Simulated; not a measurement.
ZrSe:
```xyz
2
Lattice="3.3133 0.0000 0.0000 0.0000 3.3133 0.0000 0.0000 0.0000 3.3133" Properties=species:S:1:pos:R:3 pbc="T T T"
Zr     0.0000     0.0000     0.0000
Se     1.6567     1.6567     1.6567
```

Relaxed with PBEsol. Special points in fractions of this cell's reciprocal vectors: Γ (0.000, 0.000, 0.000); X (0.000, 0.500, 0.000); M (0.500, 0.500, 0.000); R (0.500, 0.500, 0.500).

List the band energies nearest the Fermi level at these points for the unnamed program at the PBEsol level (PAW).

In eV from the Fermi level; about four levels below and three above (degenerate sets whole), none deeper than 8.9 eV; points with the same levels are listed once.

| k | below | above |
|---|---|---|
| Γ | -2.64 -2.64 -2.26 -2.26 -2.26 | 2.25 2.28 2.28 2.28 |
| X | -8.06 -3.41 -3.41 -1.55 | 2.71 3.42 4.55 |
| M | -5.79 -5.79 -2.32 -1.19 | 0.32 0.32 0.93 |
| R | -7.03 -7.03 -7.03 | 3.08 3.08 3.08 |

Space group Pm-3m (CsCl type). A made-up cell: these elements were put on the sites of a structure type; neither database checked (COD, Materials Project) lists it. Its standing as an ambient phase is unchecked. The cell was relaxed with PBEsol under the symmetry of its start; its stability against distortions is not shown here. No spin polarisation was allowed. Scalar-relativistic: spin–orbit coupling is off unless named, which matters more the heavier the elements.

Potentials: the earlier of the program's two PAW sets. The files were generated under PBE; for other functionals the program regenerates the frozen cores, and for LDA and PBEsol the local potential too.
